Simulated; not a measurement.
Question: Monolayer SnC₂ (buckled pentagonal (penta-graphene)-type, P-42_1m in the vacuum cell, 6 atoms) is relaxed with DFT-r²SCAN+D4 with PAW potentials. What in-plane lattice and thickness result?

Answer: a = 4.991 Å; 1.37 Å between the outermost nuclei.

Band gap: 0.92 eV (indirect). Valence-band maximum: at Γ. Ionisation potential (Kohn–Sham): 4.20 eV. Electron affinity (Kohn–Sham): 3.28 eV. Electron effective mass, in the valley on the M–Γ line, 48 % of the way from M: 0.65 mₑ. Electron effective mass with spin–orbit coupling, in the valley on the M–Γ line, 49 % of the way from M: 0.75 mₑ along the lattice axes (lighter along the M–Γ line, heavier across it). Gap with spin–orbit coupling: 0.91 eV. HSE06 gap on the r²SCAN+D4 cell: 1.41 eV. HSE06 ionisation potential: 4.37 eV.

The layer was typed in or built on a layer type; whether it exists free-standing was not checked. The cell was relaxed with r²SCAN+D4 under the symmetry of its start; its stability against distortions is not shown here. Spin–orbit coupling is left out wherever it is not named.

Potentials: the later of the program's two PAW sets.
